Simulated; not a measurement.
The relaxed structure here is a generated cell of TiAl: the first start was made by placing the elements on the sites of a structure type, and the end was not matched to a known phase here, so it may be hypothetical. Known forms of TiAl include space group No. 123.

A relaxed structure of TiAl. Space group P6₃/mmc (No. 194). These are r2SCAN (plane waves to 500 eV, PAW, scalar-relativistic) values and carry that method's errors.

Space group P6₃/mmc (No. 194); a = b = 4.6156 Å, c = 5.1373 Å, α = β = 90.00°, γ = 120.00°

```tsv
atom	site	symmetry	x	y	z
Ti	2d	-6m2	0.6667	0.3333	0.2500
Al	2c	-6m2	0.3333	0.6667	0.2500
```

For TiAl, the volume per atom comes out as 23.70 Å³ and the band gap comes out as no gap (metallic). The density of states at the Fermi level is about 1.5 states/eV/atom (0.05 eV Fermi–Dirac broadening, 12×12×9 k-mesh). The shortest distances is Al–Ti 2.57 Å and the k-mesh comes out as 12×12×9.

No spin polarisation in the result. A magnetic state may lie lower.

The run could not lose the symmetry of its start, so the end can be a saddle point.
